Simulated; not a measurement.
According to r²SCAN in a plane-wave PAW code, NbO in the cubic phase (Pm-3m; Nb on 3c, O on 3d) relaxes to a = 4.217 Å. Nb has 4 nearest neighbours from 2.11 Å (square planar); O has 4 nearest neighbours from 2.11 Å (square planar). Its formation energy from the elements is -2.19 eV/atom, with no fitted shifts.

Electronic character: metallic (no gap).

The workflow started from a Materials Project entry (that database holds measured and hypothetical structures alike); the Crystallography Open Database files this formula in space group No. 221, but the cells were not matched. Its standing as an ambient phase is unchecked. The cell was relaxed with r²SCAN under the symmetry of its start; its stability against distortions is not shown here. The run is not spin-polarised. With an odd number of electrons in the cell and no spin polarisation, the count alone makes it a metal. The references are the lowest solids computed at this level, not always the standard phases (solids in place of the gases). Spin–orbit coupling is left out wherever it is not named.

Potentials: the earlier of the program's two PAW sets. The files were generated under PBE; for other functionals the program regenerates the frozen cores, and for LDA and PBEsol the local potential too.
